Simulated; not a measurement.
AlRu3N:
```
AlRu3N
1.0
    3.99766     0.00000     0.00000
    0.00000     3.99766     0.00000
    0.00000     0.00000     3.99766
Al Ru N
1 3 1
Direct
  0.00000   0.00000   0.00000
  0.00000   0.50000   0.50000
  0.50000   0.00000   0.50000
  0.50000   0.50000   0.00000
  0.50000   0.50000   0.50000
```

Relaxed with PBE. Special points in fractions of this cell's reciprocal vectors: Γ (0.000, 0.000, 0.000); X (0.000, 0.500, 0.000); M (0.500, 0.500, 0.000); R (0.500, 0.500, 0.500).

Problem. List the band energies nearest the Fermi level at these points for PBE (plane waves, PAW).

Solution. In eV from the Fermi level; about four levels below and three above (degenerate sets whole), none deeper than 8.9 eV; points with the same levels are listed once.

```
k                          below                above
-  -----------------------------  -------------------
Γ  -1.18 -1.18 -1.18 -0.91 -0.91       1.13 1.13 1.13
X        -1.18 -1.18 -1.03 -0.27       0.00 0.00 1.13
M        -1.29 -1.17 -0.93 -0.25  0.08 0.63 1.69 1.69
R  -1.60 -1.60 -1.60 -0.46 -0.46       0.93 0.93 0.93
```

Space group Pm-3m (anti-perovskite). The start of the workflow was typed in or built on a structure type; neither database checked (COD, Materials Project) lists it. Its standing as an ambient phase is unchecked. The PBE relaxation kept the symmetry of its start; its stability against distortions is not shown here. The workflow began spin-polarised and lost its moments. The volume moved by 18 % from the start of the relaxation. Spin–orbit coupling is left out wherever it is not named.

Potentials: the earlier of the program's two PAW sets.
